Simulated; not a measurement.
InBiSe4: a first pass over candidate cells

These are results of DFT PBE, scalar-relativistic, plane waves, PAW, not measurements. Each cell gets a short relaxation within its symmetry: 420 eV, a coarse mesh through Γ, smearing of 0.15 eV, at most 16 steps to 0.08 eV/Å and 0.8 GPa. No spin polarisation. Energies are free energies per atom, good to about 0.1 eV/atom between metallic cells, end volumes are rough, and groups of ends are read at 0.1 Å.

The candidates are structure types from databases with the species swapped, cells proposed by chemical analogy and random cells on Wyckoff sites, with guessed sizes.

| # | made from | sites | V start (Å³/atom) |
| --- | --- | --- | --- |
| 1 | random sites (P-1) | In 1e; Bi 1f; Se 1a, 2i, 1c | 28.5 |
| 2 | proposed by analogy (P2/m) | In 1a; Bi 1f; Se 2m, 2n | 27.6 |
| 3 | random sites (Immm) | In 2c; Bi 2a; Se 8l | 30.7 |
| 4 | proposed by analogy (P-3m1) | In 1a; Bi 1b; Se 2d, 2d | 27.0 |
| 5 | HfTeSe4 cell (P2/m) | In 1f; Bi 1a; Se 2m, 2n | 29.7 |
| 6 | random sites (P4/mmm) | In 1c; Bi 1a; Se 4j | 28.8 |
| 7 | BaCaI4 cell (Cm) | In 2a; Bi 2a; Se 4b, 2a, 2a | 35.5 |
| 8 | random sites (I4/mmm) | In 2a; Bi 2b; Se 8j | 32.8 |
| 9 | random sites (Immm) | In 2d; Bi 2b; Se 8l | 29.9 |
| 10 | random sites (C2/m) | In 2c; Bi 2a; Se 8j | 27.0 |
| 11 | BPS4 cell (I222) | In 2b; Bi 2a; Se 8k | 32.7 |
| 12 | random sites (F-43m) | In 4b; Bi 4c; Se 16e | 34.6 |
| 13 | random sites (F-43m) | In 4b; Bi 4a; Se 16e | 34.0 |
| 14 | PrAlNi4 cell (Cmmm) | In 2d; Bi 2b; Se 4i, 4f | 28.6 |
| 15 | random sites (Cmmm) | In 2a; Bi 2b; Se 8m | 33.5 |
| 16 | random sites (P-1) | In 1c; Bi 1g; Se 1b, 2i, 1f | 31.5 |
| 17 | random sites (P4mm) | In 1b; Bi 1b; Se 4e | 30.4 |
| 18 | proposed by analogy (I222) | In 2a; Bi 2d; Se 8k | 29.1 |
| 19 | random sites (Immm) | In 2d; Bi 2b; Se 2a, 4j, 2c | 29.3 |
| 20 | CeDyC4 cell (P4/mmm) | In 1a; Bi 1d; Se 2g, 2h | 22.9 |
| 21 | ErAlCu4 cell (P-6m2) | In 1e; Bi 1a; Se 1c, 3k | 28.6 |
| 22 | ErCdCu4 cell (F-43m) | In 4a; Bi 4d; Se 16e | 25.5 |
| 23 | HoCo4Ni cell (P-6m2) | In 1a; Bi 1e; Se 1c, 3k | 30.3 |
| 24 | NdDyC4 cell (C2/m) | In 2a; Bi 2d; Se 4i, 4i | 24.0 |
| 25 | random sites (I4/mmm) | In 2a; Bi 2b; Se 4d, 4e | 30.8 |
| 26 | proposed by analogy (P3m1) | In 1a; Bi 1c; Se 1c, 1b, 1a, 1a | 26.9 |
| 27 | CoSi4Ni cell (R-3m) | In 3b; Bi 3a; Se 6c, 6c | 26.4 |
| 28 | proposed by analogy (I-4) | In 2d; Bi 2a; Se 8g | 27.0 |
| 29 | NdInNi4 cell (F-43m) | In 4a; Bi 4c; Se 16e | 26.6 |

Question: Rank the ends, and say which starts fall together.

Answer: The lowest end has space group P2/m (No. 10) and 26.2 Å³/atom; only candidate 2 reaches it. The lowest start before relaxing, candidate 4, ends close behind. 2 other ends lie within 0.1 eV/atom of it, so the top isn't resolved yet.

| # | E start (eV/atom) | E end (eV/atom) | end group | V end (Å³/atom) | finished | same end as |
| --- | --- | --- | --- | --- | --- | --- |
| 2 | 0.18 | 0.00 | P2/m | 26.2 | yes | - |
| 4 | 0.16 | 0.07 | P-3m1 | 26.3 | yes | - |
| 15 | 0.38 | 0.08 | Cmmm | 27.1 | yes | - |
| 5 | 0.16 | 0.13 | P2/m | 29.3 | yes | - |
| 28 | 0.49 | 0.14 | I-4 | 34.2 | yes | - |
| 7 | 0.41 | 0.17 | Cm | 30.2 | yes | - |
| 24 | 5.78 | 0.17 | C2/m | 30.2 | yes | - |
| 11 | 1.92 | 0.18 | I222 | 39.5 | yes | - |
| 18 | 0.31 | 0.18 | I222 | 37.2 | yes | 11 |
| 26 | 0.27 | 0.20 | P3m1 | 29.5 | yes | - |
| 1 | 1.51 | 0.21 | P-1 | 26.9 | stopped early | - |
| 27 | 0.30 | 0.24 | R-3m | 27.6 | yes | - |
| 3 | 1.74 | 0.25 | Immm | 31.1 | yes | - |
| 9 | 0.51 | 0.25 | Immm | 29.8 | yes | - |
| 16 | 0.96 | 0.27 | P-1 | 31.4 | yes | - |
| 10 | 3.15 | 0.31 | C2/m | 38.5 | yes | - |
| 20 | 5.69 | 0.34 | P4/mmm | 25.3 | yes | - |
| 19 | 0.91 | 0.36 | I4/mmm | 30.8 | yes | - |
| 21 | 0.49 | 0.38 | P-6m2 | 25.6 | yes | - |
| 14 | 0.72 | 0.39 | Cmmm | 27.7 | stopped early | - |
| 23 | 0.70 | 0.46 | P-6m2 | 24.1 | yes | - |
| 25 | 1.02 | 0.50 | I4/mmm | 28.8 | yes | - |
| 17 | 2.45 | 0.55 | P4mm | 42.0 | yes | - |
| 29 | 0.64 | 0.60 | F-43m | 24.8 | yes | - |
| 22 | 0.62 | 0.60 | F-43m | 24.8 | yes | 29 |
| 8 | 0.87 | 0.62 | I4/mmm | 37.8 | yes | - |
| 13 | 1.75 | 0.69 | F-43m | 47.8 | yes | - |
| 6 | 6.54 | 0.70 | P4/mmm | 54.9 | yes | - |
| 12 | 1.48 | 1.03 | F-43m | 41.8 | yes | - |

Energies count from the lowest end; groups are read at 0.1 Å. Cells stopped early, at the step cap or the time limit, are upper bounds. Ends are matched loosely, so a merged end can be a slightly distorted copy, and ends listed apart can be strained forms of one structure.

No dispersion correction is applied, so the spacing and binding between layers, chains or molecules are poorly described (P-3m1, P2/m at 29.3 Å³/atom), and this can change margins and order among such cells. These runs have no spin–orbit coupling, which can matter for Bi. The runs shown took about 28 CPU minutes on Intel(R) Xeon(R) Platinum 8259CL CPU @ 2.50GHz (Skylake/Cascade Lake), a shared host. Some structure types and database cells were kept out of the candidates from the start, so a known form may be missing.
